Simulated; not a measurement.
Relaxed-ion elastic tensor of MgGeN2 in space group Pna2_1 (No. 33; Mg on 4a, Ge on 4a, N on 4a, N on 4a) in GPa (Voigt order), LDA in a plane-wave PAW code; density 4.53 g/cm³, 11.46 Å³ per atom.

```
 282   133  82.2   0.0   0.0   0.0
 133   276   106   0.0   0.0   0.0
82.2   106   287   0.0   0.0   0.0
 0.0   0.0   0.0  95.6   0.0   0.0
 0.0   0.0   0.0   0.0  73.8   0.0
 0.0   0.0   0.0   0.0   0.0   103
```

### Question
Is the crystal mechanically stable?

### Answer
Yes: the smallest eigenvalue of C is 73.8 GPa.

### Question
Work out the Voigt, Reuss and Hill averages.

### Answer
K_V = 165, K_R = 165, K_H = 165; G_V = 89.3, G_R = 87.0, G_H = 88.2 GPa.

### Question
Give Young's modulus, Poisson's ratio, Pugh's ratio and the universal anisotropy index.

### Answer
E = 9KG/(3K + G) = 224 GPa; ν = 0.27; K/G = 1.87 (ductile by the Pugh limit of 1.75); A_U = 5G_V/G_R + K_V/K_R − 6 = 0.14.

### Question
Estimate the sound speeds and the Debye temperature.

### Answer
v_l = √((K + 4G/3)/ρ) = 7900 m/s, v_t = √(G/ρ) = 4410 m/s, mean 4910 m/s; Θ = (h/k)(3n/4πV)^(1/3) v_m = 649 K.

### Question
How much does each axis shrink under pressure?

### Answer
Linear compressibilities β_i = Σ_j S_ij (j = 1 to 3): x 2.1, y 1.8, z 2.2 per TPa.

The LDA relaxation kept the symmetry of its start; of distortions, only those at the zone centre were tested.

Potentials: the later of the program's two PAW sets.
